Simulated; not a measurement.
A starting guess for Gd:

```xyz
2
Lattice="3.6400 0.0000 0.0000 -1.8200 3.1523 0.0000 0.0000 0.0000 5.7803" Properties=species:S:1:pos:R:3 pbc="T T T"
Gd     0.0000     2.1016     4.3352
Gd     1.8200     1.0508     1.4451
```
Starting moments (μB, in the order of the atoms Gd Gd): 7.0 7.0.

Problem. What pressure does plane-wave PAW PBEsol find here?

Solution. -1.9 GPa.

Problem. Cell and atoms are relaxed under the start's symmetry. What changes?

Solution. The volume shrinks by 5.5 % and the energy changes by -11 meV/atom; space group P6_3/mmc. Structure at the end of this first relaxation, on a coarse k-mesh:
```xyz
2
Lattice="3.5655 0.0000 0.0000 -1.7827 3.0878 0.0000 0.0000 0.0000 5.6939" Properties=species:S:1:pos:R:3 pbc="T T T"
Gd     0.0000     2.0585     4.2704
Gd     1.7827     1.0293     1.4235
```

The cell was relaxed with PBEsol under the symmetry of its start, as lowered by the spin order. The runs shown start from the moments given; the last run of the workflow is antiferromagnetic, chosen from 5 collinear starts compared on coarse meshes (ties went to the first, and starts can fall back to one state), not a proven ground state. Textbook magnetic order: ferromagnetic. Caveat: open 4f shells can settle in a state that is not the lowest. No Hubbard U is applied. Spin–orbit coupling is left out wherever it is not named.

Potentials: the later of the program's two PAW sets.
